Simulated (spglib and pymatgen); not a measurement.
CaCu5 structure problem

CaCu$_{5}$: hexagonal, a = 5.0456 Å, b = 5.0456 Å, c = 4.0174 Å, α = 90.00°, β = 90.00°, γ = 120.00°.

Task: Compute d for (-1 1 2) and (0 -1 1) and their interplanar angle.

Result: d(-1 1 2) = 1.825 Å, d(0 -1 1) = 2.957 Å, angle between normals 58.2°; both lie in the zone [311].

Task: Compute d for (-1 2 2) and (230) and their interplanar angle.

Result: d(-1 2 2) = 1.571 Å, d(230) = 1.002 Å, angle between normals 68.2°; both lie in the zone [-6 4 -7].

Task: Give the spacings of the planes (310) and (320) and the angle between them.

Result: d(310) = 1.212 Å, d(320) = 1.002 Å, angle between normals 9.5°; both lie in the zone [001].

The structure is the DFT-relaxed one (GGA, GGA+U or r2SCAN) of Materials Project entry mp-1882. By spglib and pymatgen, symprec 0.01 Å.
